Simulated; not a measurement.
ZnCdTeSe in space group P3m1 (No. 156; Zn on 1b, Cd on 1c, Te on 1b, Se on 1c), PBE in a plane-wave PAW code, all energies at zero smearing, with the estimated change up to a 700 eV cutoff added, with one set of potentials and settings (totals compare only within such a set). Cell of 4 atoms (1 Zn, 1 Cd, 1 Te, 1 Se): -24024.494 eV.

```csv
element,reference phase,E (eV/atom)
Zn,"C2/m, 3 atoms in the cell",-3319.0295
Cd,"P6_3/mmc, 2 atoms in the cell",-8254.4547
Te,"P3_221, 3 atoms in the cell",-6979.9590
Se,"P3_121, 3 atoms in the cell",-5469.0798
```

Formation energy per atom, worked out: (-24024.494 − 1×(-3319.0295) − 1×(-8254.4547) − 1×(-6979.9590) − 1×(-5469.0798))/4 = -0.493 eV/atom (-48 kJ per mol of atoms), at 0 K, without zero-point energy or fitted corrections.

The workflow started from a Materials Project entry (that database holds measured and hypothetical structures alike); the Crystallography Open Database copy checked does not list it. Whether it is the stable phase at ambient conditions was not checked. The PBE relaxation kept the symmetry of its start; of distortions, only those at the zone centre were tested. The references are the lowest solids computed at this level, not always the standard phases. Spin–orbit coupling is left out wherever it is not named.

Potentials: the later of the program's two PAW sets.
